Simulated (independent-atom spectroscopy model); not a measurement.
## Simulated characterisation of V₃O₅

Density 4.753 g/cm³ (from a cell in the Crystallography Open Database); formula mass 233 g/mol; mass fractions V 65.6 %, O 34.4 %.

**X-ray optical constants.** With n = 1 − δ + iβ, δ and β are computed by summing Henke factors over the formula unit; they are rough near edges. The attenuation length counts photoabsorption alone, and no critical angle is given where β exceeds 0.3 δ.

| hν (eV) | δ | β | attenuation length (μm) | critical angle (°) |
| --- | --- | --- | --- | --- |
| 277 | 7.676e-03 | 1.477e-03 | 0.241 | 7.10 |
| 669 | 1.615e-03 | 1.052e-03 | 0.140 | – |
| 2984.3 | 1.026e-04 | 5.102e-06 | 6.48 | 0.821 |
| 6403.8 | 2.205e-05 | 2.022e-06 | 7.62 | 0.380 |
| 8530 | 1.279e-05 | 7.122e-07 | 16.2 | 0.290 |
| 9251.7 | 1.090e-05 | 5.262e-07 | 20.3 | 0.268 |
| 10100 | 9.159e-06 | 3.784e-07 | 25.8 | 0.245 |
| 13700 | 4.979e-06 | 1.182e-07 | 60.9 | 0.181 |
| 22162.9 | 1.894e-06 | 1.809e-08 | 246 | 0.112 |

The total electron density is 1.34 per Å³.

**Electron mean free paths.** Computed with TPP-2M (inelastic) and free-atom Dirac partial waves (elastic, transport); the effective attenuation length for overlayers is L = λ(1 − 0.738 ω) with albedo ω = λ/(λ + λ_tr). The TPP-2M gap parameter is set to 0, which shortens the paths if the solid is an insulator. Both formulas are extrapolated above 2 keV.

TPP-2M valence count per formula unit: 45; free-electron plasmon energy 27.6 eV.

```tsv
energy (eV)	inelastic λ (nm)	elastic (nm)	transport (nm)	albedo	attenuation length (nm)
100	0.540	0.255	0.488	0.525	0.331
300	0.873	0.451	1.49	0.369	0.635
700	1.54	0.747	4.51	0.255	1.25
1200	2.31	1.06	9.84	0.190	1.99
2000	3.45	1.50	21.3	0.139	3.09
5000	7.29	2.96	91.9	0.073	6.89
5310	7.66	3.11	102	0.070	7.27
9090	12.1	4.79	250	0.046	11.6
```

**Photon attenuation.** Computed as the mass-weighted sum of elemental attenuation coefficients from the Elam tables.

| hν (keV) | μ/ρ (cm²/g) | half-value layer (mm) | photo (%) | coherent (%) | incoherent (%) |
| --- | --- | --- | --- | --- | --- |
| 10 | 81.96 | 0.0178 | 99.0 | 0.9 | 0.1 |
| 13 | 39.89 | 0.0366 | 98.4 | 1.3 | 0.3 |
| 15 | 26.77 | 0.0545 | 97.9 | 1.7 | 0.4 |
| 39.4 | 1.783 | 0.818 | 86.0 | 6.1 | 8.0 |
| 50 | 0.9578 | 1.52 | 77.5 | 7.6 | 14.9 |
| 100 | 0.2422 | 6.02 | 35.9 | 9.0 | 55.1 |
| 122.1 | 0.1901 | 7.67 | 24.6 | 7.9 | 67.5 |
| 205 | 0.1272 | 11.5 | 7.4 | 4.4 | 88.2 |
| 356 | 0.09666 | 15.1 | 1.9 | 2.0 | 96.1 |
| 661.7 | 0.07300 | 20.0 | 0.5 | 0.8 | 98.7 |

**Photoelectron survey.** Simulated survey. Each area is atoms × Dirac-Hartree-Slater cross section × dipole angular factor (unpolarised light) × TPP-2M mean free path, with flat transmission and tabulated elemental binding energies, so there are no chemical shifts. The TPP-2M gap parameter is set to 0, which shortens the paths if the solid is an insulator. At this photon energy non-dipole terms are ignored and TPP-2M is extrapolated. Listed are full shells bound by more than 14 eV, with kinetic energy above 150 eV and area above 1 % of the strongest (a doublet is listed only if both partners pass the cuts on binding and kinetic energy, and then whole if its stronger partner passes 1 %); Auger lines and the 2s levels of N, O and F are left out, and shallow levels are bands in real solids.

Conditions: photon energy 5414.7 eV, 54.7° between source and analyser.

Peaks as binding energy (eV) (assignment, relative intensity): 37.2 (V 3p, 10.1), 66.3 (V 3s, 15.2), 512.1 (V 2p3/2, 50.6), 519.8 (V 2p1/2, 26.7), 532.0 (O 1s, 51.3), 626.7 (V 2s, 100.0).
